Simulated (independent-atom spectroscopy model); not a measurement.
**Angle-resolved photoemission from 0.75 nm CeO₂ on SrTiO₃**

Calculated: angle-resolved photoelectron peak ratio of a uniform film on a substrate, with effective attenuation lengths from TPP-2M inelastic mean free paths (nominal band gaps) corrected for elastic scattering by the single-scattering albedo, Dirac-Hartree-Slater cross sections, magic-angle geometry in the dipole approximation. Angles are from the surface normal. Film CeO₂ (6.73 g/cm³) on SrTiO₃ (5.12 g/cm³), photon energy 1486.7 eV, peaks Ce 3d5/2 (film) and Ti 2p3/2 (substrate).

Attenuation lengths: 0.979 nm for the film peak in the film, 1.50 nm for the substrate peak in the film and 1.69 nm in the substrate.

The ratio is R = R∞·[1 − exp(−d/(L_f cos θ))]/exp(−d/(L_s cos θ)), with L_f and L_s the first two lengths and R∞ = 4.737 the ratio of the bulk signals, which holds the third.

| emission angle (°) | film/substrate ratio |
| --- | --- |
| 0 | 4.18 |
| 10 | 4.25 |
| 20 | 4.49 |
| 30 | 4.95 |
| 40 | 5.75 |
| 45 | 6.35 |
| 50 | 7.17 |
| 55 | 8.34 |
